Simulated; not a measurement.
**NaCuBiCl$_{2}$: settings compared**

The command:

```bash
dft run input.yaml --threads 1 --pin off --max-ram 2560MiB --backend cpu --events-out ev --progress --plain --runs-dir out
```

input.yaml:

```yaml
crystal:
  lattice:
    - [3.897236, 0.0, 0.0]
    - [1.948618, -6.728645, 0.0]
    - [0.0, 0.0, -8.660088]
  atoms:
    - { symbol: Cl, position: [0.34378, 0.31244, 0.43785] }
    - { symbol: Cl, position: [0.65622, 0.68756, 0.93785] }
    - { symbol: Cl, position: [0.65622, 0.68756, 0.56215] }
    - { symbol: Cl, position: [0.34378, 0.31244, 0.06215] }
    - { symbol: Bi, position: [0.29152, 0.41696, 0.75] }
    - { symbol: Bi, position: [0.70848, 0.58304, 0.25] }
    - { symbol: Cu, position: [0.0, 0.0, 0.5] }
    - { symbol: Cu, position: [0.0, 0.0, 0.0] }
    - { symbol: Na, position: [0.91903, 0.16194, 0.75] }
    - { symbol: Na, position: [0.08097, 0.83806, 0.25] }
  symmetry: { tolerance: 0.0003 }
kpoints:
  mp_grid: { grid: [5, 5, 2], shift: [0, 0, 0] }
magnetization:
  spin_polarized: false
scf:
  occupations: { method: gaussian, width: 0.2007 }
hamiltonian:
  pseudopotentials: { kind: paw }
  xc: pbesol
total_charge: -2
basis:
  ecutwfc: 420
output:
  forces: true
  stress: true
  eigenvalues: true
  write_density: true
  write_potential: true
  elf: true
  volumetric_format: npy
```

Origin of the cell: a known structure type with other elements, at an estimated volume, so it need not be a known compound.

Output of this run (shortened):

```
Pseudopotentials: kind: paw
Pseudopotential: Cl, paw, valence charge 7, recommended cutoff 420 eV (normal), Cl.paw
Pseudopotential: Bi, paw, valence charge 15, recommended cutoff 420 eV (normal), Bi.paw
Pseudopotential: Cu, paw, valence charge 19, recommended cutoff 420 eV (normal), Cu.paw
Pseudopotential: Na, paw, valence charge 9, recommended cutoff 420 eV (normal), Na.paw
Functional definition: PBEsol
  exchange = pbesol_x
  correlation = pbesol_c
Crystal: 10 atoms, lattice volume = 227.095 Å³
Basis set: ecut = 420 eV, 4465 PW (Γ), exchange–correlation on 54×96×120 points (8 copies of the dense FFT grid, shifted against one another)
Bands: 70, of which v1, the nominal top of the filled ones, is band 58 counted from 1 (57 counted from 0)
Symmetry: 8 space group operations
Space group: Cmcm (ITA 63), of the structure as read, at distance tolerance 1.8e-3 Å
k-points: 18 of 50
[… 12 lines left out …]
Initial density: superposition of atomic densities (neutral atoms scaled as one to the charged cell's electrons: chi_scale 0, normalization atom), corrected by the library's trained network
Functional: x = pbesol(κ = 0.804, μ = 0.123457), c = pbesol(β = 0.046)
SCF iter   1: F=—  HF=-44858.373942 eV  Δρ=5.40e-1  dr2=6.12e2
SCF iter   2: F=—  HF=-44853.770038 eV  Δρ=1.80e-1  dr2=2.90e1  defer=40
SCF iter   3: F=—  HF=-44842.193866 eV  Δρ=1.31e-1  dr2=1.92e1  defer=69
SCF iter   4: F=—  HF=-44839.790078 eV  Δρ=8.15e-2  dr2=1.19e1  defer=84
SCF iter   5: F=—  HF=-44838.810553 eV  Δρ=5.20e-2  dr2=5.82e0  defer=84
[… 3 lines left out …]
SCF iter   9: F=—  HF=-44837.726774 eV  Δρ=2.07e-3  dr2=8.51e-3  defer=85
SCF iter  10: F=—  HF=-44837.725799 eV  Δρ=7.02e-4  dr2=7.78e-4  defer=81
SCF iter  11: F=—  HF=-44837.725676 eV  Δρ=1.95e-4  dr2=6.22e-5  defer=81
SCF iter  12: F=—  HF=-44837.725468 eV  Δρ=3.56e-5  dr2=2.24e-6  defer=81
SCF iter  13: F=-44837.725468 eV  HF=-44837.725468 eV  Δρ=3.18e-6  dr2=2.34e-8
SCF 1 converged in 13 iterations: F = -44837.725468 eV  dr2 = 2.34e-8
SCF converged after 13 iterations
Free energy (F): -44837.725468 eV
Harris-Foulkes:  -44837.725468 eV  (|F-HF|=2.26e-9)
Internal energy: -44837.634540 eV  (E = F + TS)
E sigma→0 (E₀):  -44837.680004 eV
Entropy (-TS):   -0.090928 eV (-9.093 meV/atom)
Fermi energy:    7.987034 eV
--- Per-component energies (eV) ---
  E_band       = -1680.190675
  E_kinetic    = 2125.315204
  E_local      = -18474.393822  (includes V_loc(G=0)·N_el)
  E_nonlocal   = 2293.027019
  E_hartree    = 7543.529824
  E_xc         = -994.278840
  E_vxc        = -1123.313094  (∫ρ·V_xc dr)
  E_paw        = -27371.750054  (= ΣΔE_a)
  E_vpaw       = -1587.874993  (= ΣTr[D̂ρ^β])
  E_aug_tail   = -0.000117  (compensation charges beyond the density's cutoff)
  E_ewald      = -9960.098779
  E_core_change = 1.015025  (= ΣΔE_core)
  E_smearing   = -0.090928  (= −TS)
  E_deformation_potential = -25.594985  (in the stress; not in F)
  Σ components = -44837.725468   (vs F -44837.725468, Δ=0.00e0)
--- Forces (eV/Å), atoms counted from 1 ---
  atom   1  Cl     0.000000     0.615127    -0.115363
[… 4 lines left out …]
  atom   6  Bi     0.000000     1.763789     0.000000
  atom   7  Cu     0.000000     0.000000     0.000000
  atom   8  Cu     0.000000     0.000000     0.000000
  atom   9  Na     0.000000     2.028223     0.000000
  atom  10  Na     0.000000    -2.028223     0.000000
  max |Σ_I F_I| component: 2.08e-17 eV/Å
--- Stress (GPa, compression-positive) ---
        5.781162       0.000000       0.000000
        0.000000       7.886724       0.000000
        0.000000       0.000000       7.881721
  P = ⅓ Tr σ = 7.1832 GPa (71.832 kbar)
```

The same input was run again with these changes:

1. `basis.xc_grid` default → 4; typed moments: none
2. `scf.occupations.method` gaussian → methfessel_paxton; `scf.occupations.width` 0.2007 → 0.005
3. `kpoints.mp_grid.shift` [0, 0, 0] → [0.5, 0.5, 0.5]; `basis.ecutwfc` 420 → "18.4 Ry"; `scf.lower_state_search` default → standard
4. `magnetization` { spin_polarized: false } → { spin_polarized: true, spin_orbit: true }; `hamiltonian.pseudopotentials` { kind: paw } → { kind: nc }; `scf.max_iter` default → 50; typed moments: none

| run | end | SCF iterations | P (GPa) | max force component (eV/Å) | gap on mesh (eV) | moment (μB) | ΔE(σ→0) (meV/atom) |
| --- | --- | --- | --- | --- | --- | --- | --- |
| base | converged | 13 | – | 2.028 | – | – | 0 |
| 1 | converged | 13 | – | 2.028 | – | – | 0.00 |
| 2 | converged | 14 | – | 2.026 | none | – | -0.43 |
| 3 | converged | 14 | – | 2.066 | – | – | 747.00 |
| 4 | input refused | 0 | – | – | – | – | – |

Energies are compared only where functional, datasets, charge and starting cell are the same.

Not properties of the system: run 3 (too coarse or loose: `basis.ecutwfc` = "18.4 Ry").

Caveats of the base run: charged cell with a uniform background, whose pressure depends on convention; no moments, though an odd count or open d shells may carry them; no spin-orbit coupling, though heavy elements are present; the k mesh is coarse if the cell is a metal; wide smearing.

Run 3: the cutoff lies below the datasets' advice; the k mesh keeps only part of the crystal's symmetry.

The base run ran for 36 s on 1 thread of Arm Neoverse V1, with other jobs on the host, peak memory 0.59 GiB, from the program's own first density.
